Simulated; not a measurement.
Input:

Input:
```yaml
crystal:
  lattice:
    - [5.3151983223, 0.0, 0.0]
    - [-2.6575991611, 4.6030967732, 0.0]
    - [0.0, 0.0, 4.1730223226]
  atoms:
    - { symbol: Ca, position: [0.0, 0.0, 0.0] }
    - { symbol: Zn, position: [0.5, 0.0, 0.5] }
    - { symbol: Zn, position: [0.5, 0.5, 0.5] }
    - { symbol: Zn, position: [0.0, 0.5, 0.5] }
    - { symbol: Zn, position: [0.3333333333, 0.6666666667, 0.0] }
    - { symbol: Zn, position: [0.6666666667, 0.3333333333, 0.0] }
kpoints:
  mp_grid: { grid: [9, 9, 10] }
hamiltonian:
  xc: r2scan
  pseudopotentials: { kind: paw }
scf:
  occupations: { method: gaussian, width: 0.1 }
relax:
  f_tol: 0.01
  max_steps: 60
  cell: { stress_tol: 0.015 }
output: { eigenvalues: true }
```

Output (shortened):

```
Pseudopotential: Ca, paw, valence charge 10
Pseudopotential: Zn, paw, valence charge 12
Functional definition: r2SCAN
Crystal: 6 atoms, lattice volume = 102.099 Å³
Basis set: ecut = 500 eV, 2595 PW (Γ), exchange–correlation on 160×160×128 points (64 copies of the dense FFT grid, shifted against one another)
Bands: 42, of which v1, the nominal top of the filled ones, is band 35 counted from 1 (34 counted from 0)
Symmetry: 24 space group operations
Space group: P6/mmm (ITA 191), of the structure as read, at distance tolerance 4.7e-5 Å
k-points: 72 of 810
SCF iter   1: F=—  HF=-18451.638492 eV  |F-HF|=—  |Δ(HF+E_count)|=         —  Δρ=2.03e-2  dr2=2.81e-1  dr2_τ=9.11e-3  ethr=1.77e-3  ⟨swp⟩=8.9  Hψ=13961  notcnv=0  defer=7
preconditioner: auto → Kerker (q_TF=auto, 2.562 Å⁻¹)
SCF iter   2: F=—  HF=-18451.639113 eV  |F-HF|=—  |Δ(HF+E_count)|=   6.21e-4  Δρ=2.96e-3  dr2=2.84e-2  dr2_τ=1.00e-3  ethr=4.01e-4  ⟨swp⟩=2.1  Hψ=6206  notcnv=0  defer=139
SCF iter   3: F=—  HF=-18451.626879 eV  |F-HF|=—  |Δ(HF+E_count)|=   1.22e-2  Δρ=4.11e-3  dr2=3.02e-2  dr2_τ=8.39e-5  ethr=4.06e-5  ⟨swp⟩=2.0  Hψ=5456  notcnv=0  defer=139
SCF iter   4: F=—  HF=-18451.620537 eV  |F-HF|=—  |Δ(HF+E_count)|=   6.34e-3  Δρ=1.48e-3  dr2=7.42e-3  dr2_τ=4.44e-5  ethr=4.06e-5  ⟨swp⟩=2.1  Hψ=3536  notcnv=0  defer=139
SCF iter   5: F=—  HF=-18451.619118 eV  |F-HF|=—  |Δ(HF+E_count)|=   1.42e-3  Δρ=6.34e-4  dr2=9.47e-4  dr2_τ=7.01e-6  ethr=1.06e-5  ⟨swp⟩=2.2  Hψ=4565  notcnv=0  defer=139
SCF iter   6: F=—  HF=-18451.618969 eV  |F-HF|=—  |Δ(HF+E_count)|=   1.49e-4  Δρ=2.85e-4  dr2=7.34e-5  dr2_τ=7.96e-7  ethr=1.35e-6  ⟨swp⟩=2.9  Hψ=5746  notcnv=0  defer=135
SCF iter   7: F=—  HF=-18451.618960 eV  |F-HF|=—  |Δ(HF+E_count)|=   8.82e-6  Δρ=1.23e-4  dr2=1.11e-5  dr2_τ=2.47e-7  ethr=1.05e-7  ⟨swp⟩=2.0  Hψ=5343  notcnv=0  defer=134
SCF iter   8: F=—  HF=-18451.618962 eV  |F-HF|=—  |Δ(HF+E_count)|=   1.99e-6  Δρ=2.71e-5  dr2=1.80e-6  dr2_τ=1.19e-8  ethr=1.59e-8  ⟨swp⟩=2.0  Hψ=5210  notcnv=0  defer=131
SCF iter  10: F=-18451.618963 eV  HF=-18451.618963 eV  |F-HF|=6.12e-9  |Δ(HF+E_count)|=   9.77e-8  Δρ=2.61e-6  dr2=7.88e-9  dr2_τ=4.36e-10  ethr=1.43e-10  ⟨swp⟩=9.8  Hψ=13777  notcnv=0
SCF 1 converged in 10 iterations: F = -18451.618963 eV  dr2 = 7.88e-9
relax step   1: F+E_penalty+E_count = -18451.61896291 eV  Δ(F+E_penalty+E_count) = +0.000e0 eV  max|allowed force component| = 1.773e-17 eV/Å  Δτ_max = 0.0000 Å  P = +0.071 GPa  Ω = 102.099 Å³  (10 SCF iters, dr2 threshold 1.00e-7 eV, accepted)
Crystal: 6 atoms, lattice volume = 102.247 Å³
iter 1 solved again at ethr=1.14e-7 eV; its pass at ethr=3.10e-3 eV (dr2=7.97e-5 eV) is discarded
SCF iter   1: F=—  HF=-18451.619003 eV  |F-HF|=—  |Δ(HF+E_count)|=         —  Δρ=1.90e-4  dr2=5.62e-5  dr2_τ=1.30e-4  ethr=1.14e-7  ⟨swp⟩=3.1  Hψ=15339  notcnv=0
preconditioner: auto → Kerker (q_TF=auto, 2.561 Å⁻¹)
SCF iter   2: F=—  HF=-18451.619329 eV  |F-HF|=—  |Δ(HF+E_count)|=   3.26e-4  Δρ=8.45e-5  dr2=1.61e-5  dr2_τ=1.84e-7  ethr=8.03e-8  ⟨swp⟩=2.0  Hψ=5560  notcnv=0
SCF iter   3: F=—  HF=-18451.619327 eV  |F-HF|=—  |Δ(HF+E_count)|=   2.05e-6  Δρ=6.24e-5  dr2=1.03e-5  dr2_τ=5.93e-8  ethr=2.30e-8  ⟨swp⟩=2.2  Hψ=5048  notcnv=0
SCF iter   4: F=—  HF=-18451.619325 eV  |F-HF|=—  |Δ(HF+E_count)|=   1.80e-6  Δρ=2.66e-5  dr2=8.92e-7  dr2_τ=3.42e-8  ethr=1.47e-8  ⟨swp⟩=2.2  Hψ=5073  notcnv=0
SCF iter   5: F=—  HF=-18451.619325 eV  |F-HF|=—  |Δ(HF+E_count)|=   1.17e-8  Δρ=9.53e-6  dr2=1.71e-7  dr2_τ=4.56e-9  ethr=1.27e-9  ⟨swp⟩=3.0  Hψ=5578  notcnv=0
SCF iter   6: F=-18451.619325 eV  HF=-18451.619325 eV  |F-HF|=2.98e-9  |Δ(HF+E_count)|=   1.54e-9  Δρ=3.49e-6  dr2=1.55e-8  dr2_τ=3.30e-10  ethr=2.05e-10  ⟨swp⟩=4.4  Hψ=10985  notcnv=0
SCF 2 converged in 6 iterations: F = -18451.619325 eV  dr2 = 1.55e-8
relax step   2: F+E_penalty+E_count = -18451.61932524 eV  Δ(F+E_penalty+E_count) = -3.623e-4 eV  max|allowed force component| = 3.084e-17 eV/Å  Δτ_max = 0.0000 Å  P = -0.002 GPa  Ω = 102.247 Å³  energy of the carried Pulay correction = -3.169e-5 eV  (6 SCF …
Crystal: 6 atoms, lattice volume = 102.257 Å³
iter 1 solved again at ethr=1.64e-9 eV; its pass at ethr=3.10e-3 eV (dr2=1.15e-6 eV) is discarded
SCF iter   1: F=—  HF=-18451.619324 eV  |F-HF|=—  |Δ(HF+E_count)|=         —  Δρ=1.96e-5  dr2=9.26e-7  dr2_τ=4.23e-6  ethr=1.64e-9  ⟨swp⟩=3.0  Hψ=15232  notcnv=0
preconditioner: auto → Kerker (q_TF=auto, 2.561 Å⁻¹)
SCF iter   2: F=—  HF=-18451.619334 eV  |F-HF|=—  |Δ(HF+E_count)|=   1.00e-5  Δρ=1.29e-5  dr2=3.23e-7  dr2_τ=4.76e-9  ethr=1.32e-9  ⟨swp⟩=2.0  Hψ=5563  notcnv=0
SCF iter   3: F=—  HF=-18451.619334 eV  |F-HF|=—  |Δ(HF+E_count)|=   3.28e-8  Δρ=8.17e-6  dr2=1.51e-7  dr2_τ=1.26e-9  ethr=4.61e-10  ⟨swp⟩=2.0  Hψ=5233  notcnv=0
SCF iter   4: F=—  HF=-18451.619334 eV  |F-HF|=—  |Δ(HF+E_count)|=   1.69e-8  Δρ=4.29e-6  dr2=2.23e-8  dr2_τ=7.28e-10  ethr=2.15e-10  ⟨swp⟩=2.0  Hψ=5207  notcnv=0
SCF iter   5: F=-18451.619334 eV  HF=-18451.619334 eV  |F-HF|=1.18e-9  |Δ(HF+E_count)|=   3.07e-9  Δρ=2.04e-6  dr2=6.31e-9  dr2_τ=1.35e-10  ethr=1.15e-11  ⟨swp⟩=4.5  Hψ=11085  notcnv=0
SCF 3 converged in 5 iterations: F = -18451.619334 eV  dr2 = 6.31e-9
relax step   3: F+E_penalty+E_count = -18451.61933413 eV  Δ(F+E_penalty+E_count) = -8.889e-6 eV  max|allowed force component| = 2.467e-17 eV/Å  Δτ_max = 0.0000 Å  P = -0.001 GPa  Ω = 102.257 Å³  energy of the carried Pulay correction = -3.389e-5 eV  (5 SCF …
Crystal: 6 atoms, lattice volume = 102.257 Å³
iter 1 solved again at ethr=5.33e-8 eV; its pass at ethr=3.10e-3 eV (dr2=3.73e-5 eV) is discarded
SCF iter   1: F=—  HF=-18451.619343 eV  |F-HF|=—  |Δ(HF+E_count)|=         —  Δρ=4.13e-5  dr2=3.95e-8  dr2_τ=7.67e-9  ethr=5.33e-8  ⟨swp⟩=3.3  Hψ=22261  notcnv=0
preconditioner: auto → Kerker (q_TF=auto, 2.561 Å⁻¹)
SCF iter   2: F=—  HF=-18451.619363 eV  |F-HF|=—  |Δ(HF+E_count)|=   2.02e-5  Δρ=2.10e-5  dr2=1.33e-8  dr2_τ=8.43e-8  ethr=5.65e-11  ⟨swp⟩=2.2  Hψ=5656  notcnv=0
SCF iter   3: F=—  HF=-18451.619370 eV  |F-HF|=—  |Δ(HF+E_count)|=   6.62e-6  Δρ=1.01e-6  dr2=1.14e-9  dr2_τ=3.96e-11  ethr=1.89e-11  ⟨swp⟩=2.2  Hψ=5575  notcnv=0
SCF iter   4: F=—  HF=-18451.619370 eV  |F-HF|=—  |Δ(HF+E_count)|=   1.31e-9  Δρ=7.20e-7  dr2=7.59e-10  dr2_τ=1.76e-11  ethr=1.63e-12  ⟨swp⟩=2.0  Hψ=5259  notcnv=0
SCF iter   5: F=—  HF=-18451.619370 eV  |F-HF|=—  |Δ(HF+E_count)|=  8.62e-10  Δρ=2.79e-7  dr2=1.74e-10  dr2_τ=3.31e-12  ethr=1.08e-12  ⟨swp⟩=2.0  Hψ=5221  notcnv=0
SCF iter   6: F=—  HF=-18451.619370 eV  |F-HF|=—  |Δ(HF+E_count)|=  6.18e-11  Δρ=1.72e-7  dr2=2.31e-11  dr2_τ=5.79e-13  ethr=1.00e-12  ⟨swp⟩=2.0  Hψ=3213  notcnv=0
SCF iter   7: F=—  HF=-18451.619370 eV  |F-HF|=—  |Δ(HF+E_count)|=  1.46e-11  Δρ=1.17e-7  dr2=7.12e-12  dr2_τ=2.21e-13  ethr=1.00e-12  ⟨swp⟩=6.1  Hψ=15037  notcnv=0
SCF iter   8: F=-18451.619370 eV  HF=-18451.619370 eV  |F-HF|=3.64e-12  |Δ(HF+E_count)|=  3.64e-12  Δρ=4.31e-8  dr2=1.72e-12  dr2_τ=2.71e-14  ethr=1.00e-12  ⟨swp⟩=5.2  Hψ=13276  notcnv=0
SCF 4 converged in 8 iterations: F = -18451.619370 eV  dr2 = 1.72e-12
relax step   4: F+E_penalty+E_count = -18451.61936992 eV  Δ(F+E_penalty+E_count) = -3.579e-5 eV  max|allowed force component| = 1.696e-17 eV/Å  Δτ_max = 0.0000 Å  P = -0.001 GPa  Ω = 102.257 Å³  stress off target by 1.65e-3 GPa  SCF on the basis re-selected …
basis re-selected at this cell: Δ(F+E_penalty+E_count) = -3.579e-5 eV, ΔP = +0.000 GPa vs the last step
the relaxation is at rest under the 24 symmetry operations that the run kept from its start: a minimum is not shown …
SCF converged after 8 iterations
Free energy (F): -18451.619370 eV
Harris-Foulkes:  -18451.619370 eV  (|F-HF|=3.64e-12)
Internal energy: -18451.611071 eV  (E = F + TS)
E sigma→0 (E₀):  -18451.615221 eV
Entropy (-TS):   -0.008298 eV (-1.383 meV/atom)
Fermi energy:    10.104014 eV
--- Per-component energies (eV) ---
  E_band       = 56.284887
  E_kinetic    = 932.703710
  E_local      = -9129.441002  (includes V_loc(G=0)·N_el)
  E_nonlocal   = 3124.888630
  E_hartree    = 3820.375783
  E_xc         = -761.980394
  E_vxc        = -471.598913  (∫ρ·V_xc dr)
  E_paw        = -10088.079455  (= ΣΔE_a)
  E_vpaw       = -2069.261551  (= ΣTr[D̂ρ^β])
  E_aug_tail   = -0.000214  (compensation charges beyond the density's cutoff)
  E_vtau       = 28.242754  (kinetic-family band-sum trace: ∫τ·v_τ [+ j·A + Jᵃ·Aᵃ] dr)
  E_ewald      = -6348.944372
  E_core_change = -1.133759  (= ΣΔE_core)
  E_smearing   = -0.008298  (= −TS)
  E_closure    = 0.000000  (closes the sum)
  Σ components = -18451.619370   (vs F -18451.619370, Δ=0.00e0)
  [band-id]    e_kinetic+e_local+e_nonlocal+2·e_hartree+e_vxc+e_vpaw+e_augmentation_tail+e_vtau = 56.284982   (vs E_band 56.284887, Δ=9.57e-5)
--- Forces (eV/Å), atoms counted from 1 ---
  atom   1  Ca     0.00000000     0.00000000     0.00000000
  atom   2  Zn     0.00000000     0.00000000     0.00000000
  atom   3  Zn     0.00000000     0.00000000     0.00000000
  atom   4  Zn     0.00000000     0.00000000     0.00000000
  atom   5  Zn     0.00000000     0.00000000     0.00000000
  atom   6  Zn     0.00000000     0.00000000     0.00000000
  max |Σ_I F_I| component: 9.25e-18 eV/Å
--- Stress (GPa, compression-positive) ---
       -0.000450       0.000000       0.000000
        0.000000      -0.000450       0.000000
        0.000000       0.000000      -0.001654
  P = ⅓ Tr σ = -0.0009 GPa (-0.009 kbar)
--- Band table (eV; the first three rows and the last of 72) ---
  k-point 0: bands = ["-32.5788", "-12.7549", "-12.7549", "-12.6986", "-0.0820", "1.5722", "1.8513", "1.8513", "1.9488", "1.9602", "1.9602", "2.1279", "2.1279", "2.2231", "2.2862", "2.2862", "2.2905", "2.4503", "2.4503", "2.6613", "2.6613", "2.6709", …
  k-point 1: bands = ["-32.5786", "-12.7545", "-12.7545", "-12.7028", "0.0083", "1.6019", "1.8167", "1.8746", "1.8746", "1.9737", "1.9737", "2.0357", "2.0357", "2.2947", "2.3603", "2.3603", "2.3727", "2.4133", "2.4133", "2.6490", "2.6999", "2.6999", "2.7880", …
  k-point 2: bands = ["-32.5781", "-12.7533", "-12.7533", "-12.7138", "0.2696", "1.6371", "1.6933", "1.9018", "1.9018", "1.9417", "1.9417", "2.0182", "2.0182", "2.3056", "2.3494", "2.3494", "2.4254", "2.4254", "2.5886", "2.5971", "2.7658", "2.7658", "2.7853", …
  k-point 71: bands = ["-32.5766", "-12.7548", "-12.7548", "-12.7404", "1.7508", "1.7508", "1.8387", "1.8930", "1.8930", "2.0146", "2.0354", "2.1719", "2.1719", "2.2403", "2.2403", "2.4796", "2.4796", "2.5521", "2.5881", "2.6681", "2.6681", "2.6825", …
--- Relaxed structure (3 steps of the walk, 3 accepted, 1 SCFs on fresh bases) ---
  F+E_penalty+E_count = -18451.61936992 eV   max|allowed force component| = 1.696e-17 eV/Å   (the final SCF, on the basis selected at the relaxed cell)
  cell:  # Å, volume = 102.2567 Å³
    - [5.324560738504036, -2.8918451363185377e-11, 0.0]
    - [-2.662280369226974, 4.611204863552185, 0.0]
    - [0.0, 0.0, 4.164796455749737]
  atoms:
    - { symbol: Ca, position: [0.0, 0.0, 0.0] }
    - { symbol: Zn, position: [0.4999999999999999, 0.0, 0.49999999999999994] }
    - { symbol: Zn, position: [0.5, 0.49999999999999994, 0.49999999999999994] }
    - { symbol: Zn, position: [0.0, 0.4999999999999999, 0.49999999999999994] }
    - { symbol: Zn, position: [0.3333333333333333, 0.6666666666666667, 0.0] }
    - { symbol: Zn, position: [0.6666666666666667, 0.33333333333333326, 0.0] }
```

Cost: about 3 core-minutes (a rough figure) on shared cores.

The workflow started from a Materials Project entry (that database holds measured and hypothetical structures alike); the Crystallography Open Database copy checked does not list it. Whether it is the stable phase at ambient conditions was not checked. The r²SCAN relaxation kept the symmetry of its start; whether a distortion lowers the energy is not shown.

Potentials: the later of the program's two PAW sets.

The program is a plane-wave DFT code.
